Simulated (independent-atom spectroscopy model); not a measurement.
## Angle-resolved photoemission from 0.57 nm In₂O₃ on SiC

Calculated: angle-resolved photoelectron peak ratio of a uniform film on a substrate, with effective attenuation lengths from TPP-2M inelastic mean free paths (nominal band gaps) corrected for elastic scattering by the single-scattering albedo, Dirac-Hartree-Slater cross sections, magic-angle geometry in the dipole approximation. Angles are from the surface normal. Film In₂O₃ (7.04 g/cm³) on SiC (3.21 g/cm³), photon energy 1486.7 eV, peaks In 3d5/2 (film) and C 1s (substrate).

Attenuation lengths: 1.53 nm for the film peak in the film, 1.73 nm for the substrate peak in the film and 2.32 nm in the substrate.

The ratio is R = R∞·[1 − exp(−d/(L_f cos θ))]/exp(−d/(L_s cos θ)), with L_f and L_s the first two lengths and R∞ = 5.526 the ratio of the bulk signals, which holds the third.

| emission angle (°) | film/substrate ratio |
| --- | --- |
| 0 | 2.39 |
| 10 | 2.43 |
| 20 | 2.57 |
| 30 | 2.83 |
| 40 | 3.27 |
| 45 | 3.61 |
| 50 | 4.06 |
| 55 | 4.69 |
